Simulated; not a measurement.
In a layered crystal C₃₃ measures how stiffly the sheets hold together, C₄₄ how easily they slide, and C₁₁/C₃₃ how unlike sound travels along and across them.

The yardstick is MoS2. Hexagonal and trigonal crystals, c along the stacking.

Methods, by column: C₁₁, C₃₃, C₄₄: PBE with a dispersion term, elastic tensor; density: PBE, relaxed cell. The D3 dispersion term is added in values of the rows WSe2, TiS2, MoS2, CdI2, PtTe2, SiO2 (CdI2 type), MgI2, TiSe2, HfS2, SnSe2, TaS2, GaS, MoSe2, As.

Model phases, started by placing the elements on a structure type or from a typed cell, with no claim that they are known: SiO2 (CdI2 type). Runs started from generated or typed cells of the structure named: As. Of the phases: 1T-TaS2 is the undistorted cell, without its charge-density wave; TiSe2 is the undistorted cell, without its charge-density wave. Spin–orbit coupling is left out unless named.

```tsv
crystal	C₁₁ (GPa)	C₃₃ (GPa)	C₄₄ (GPa)	density (g/cm³)
WSe2 (P6₃/mmc)	202	67.6	23.2	9.53
TiS2 (CdI2 type)	146	56.2	20.0	3.44
MoS2 (P6₃/mmc), reference	231	62.5	20.7	5.12
CdI2 (CdI2 type)	42.0	21.3	5.51	5.72
PtTe2 (P-3m1)	165	78.6	48.4	10.33
SiO2 (CdI2 type)	495	41.0	6.25	3.47
MgI2 (CdI2 type)	49.2	22.0	5.77	4.59
TiSe2 (CdI2 type)	117	58.8	21.8	5.55
HfS2 (CdI2 type)	144	43.1	12.0	6.20
SnSe2 (CdI2 type)	103	31.2	10.6	5.99
TaS2 (CdI2 type)	182	61.3	21.7	7.34
GaS (P6₃/mmc)	111	38.8	9.61	3.92
MoSe2 (P6₃/mmc)	185	64.7	22.2	7.12
As (R-3m)	143	56.1	52.2	5.96
```

Model: anisotropy = C₁₁/C₃₃; longitudinal speed in the plane = √(C₁₁/ρ); longitudinal speed along c = √(C₃₃/ρ); transverse speed along c = √(C₄₄/ρ).

Question: Work out anisotropy, in-plane speed, cross-plane speed and shear speed along c for GaS.

Answer: 
- anisotropy: 111/38.8 = 2.9
- in-plane speed: √(111/3.92) = 5.3 km/s
- cross-plane speed: √(38.8/3.92) = 3.1 km/s
- shear speed along c: √(9.61/3.92) = 1.57 km/s

Question: Put the candidates in order of anisotropy, highest first.

Answer: The same steps for every row:

```tsv
crystal	C₁₁/C₃₃	in-plane speed (km/s)	cross-plane speed (km/s)	shear speed along c (km/s)
WSe2 (P6₃/mmc)	3.0	4.6	2.7	1.56
TiS2 (CdI2 type)	2.6	6.5	4.0	2.41
MoS2 (P6₃/mmc), reference	3.7	6.7	3.5	2.01
CdI2 (CdI2 type)	2.0	2.7	1.9	0.98
PtTe2 (P-3m1)	2.1	4.0	2.8	2.16
SiO2 (CdI2 type)	12	11.9	3.4	1.34
MgI2 (CdI2 type)	2.2	3.3	2.2	1.12
TiSe2 (CdI2 type)	2.0	4.6	3.3	1.98
HfS2 (CdI2 type)	3.3	4.8	2.6	1.39
SnSe2 (CdI2 type)	3.3	4.1	2.3	1.33
TaS2 (CdI2 type)	3.0	5.0	2.9	1.72
GaS (P6₃/mmc)	2.9	5.3	3.1	1.57
MoSe2 (P6₃/mmc)	2.9	5.1	3.0	1.77
As (R-3m)	2.5	4.9	3.1	2.96
```

By anisotropy (highest first): SiO2 (CdI2 type) (12 ± 1.5), MoS2 (3.7 ± 0.45) ≈ HfS2 (3.3 ± 0.41) ≈ SnSe2 (3.3 ± 0.40) ≈ WSe2 (3.0 ± 0.37) ≈ TaS2 (3.0 ± 0.37) ≈ GaS (2.9 ± 0.35) ≈ MoSe2 (2.9 ± 0.35) ≈ TiS2 (2.6 ± 0.32) ≈ As (2.5 ± 0.31) ≈ MgI2 (2.2 ± 0.27) ≈ PtTe2 (2.1 ± 0.26) ≈ CdI2 (2.0 ± 0.24) ≈ TiSe2 (2.0 ± 0.24). The ± follows from allowances picked for this note (C₁₁ 5 %, C₃₃ 5 %, 10 % for the model), carried to first order and added in quadrature; ≈ joins neighbours closer than their two ± added in quadrature.

Question: How does C₄₄ go with C₃₃ in this set, and what is the usual reason?

Answer: C₄₄ rises with C₃₃ in these rows (rank correlation 0.84 over 14 rows). The usual reason: both come from the same contacts between layers.

C₃₃ and C₄₄ depend strongly on the dispersion correction. Where several phases of a formula are at hand, those over 0.1 eV/atom above the lowest were not drawn (by r²SCAN where it compared them, else by the largest value; a layered or molecular lowest phase counts only with a dispersion term); other phases could lie lower still. Rows are perfect crystals in the structures named, stable or not; films, defects and interfaces will differ. The rows are a sample and no shortlist: familiar crystals first, some related and some not, whatever their agreement with measurement; tables with many equal figures were not kept. Limits of the draw: C₄₄ over 0.3 GPa; no unfamiliar magnets, and cubic perovskites only if shown or known to be stable. As a rule kept out of such tables: 4f compounds, open-shell compounds run without a Hubbard term, cells found unstable in the tests at hand, cells close to a higher symmetry, and runs set to a pressure or over 12 % in volume from the crystal's fullest run.
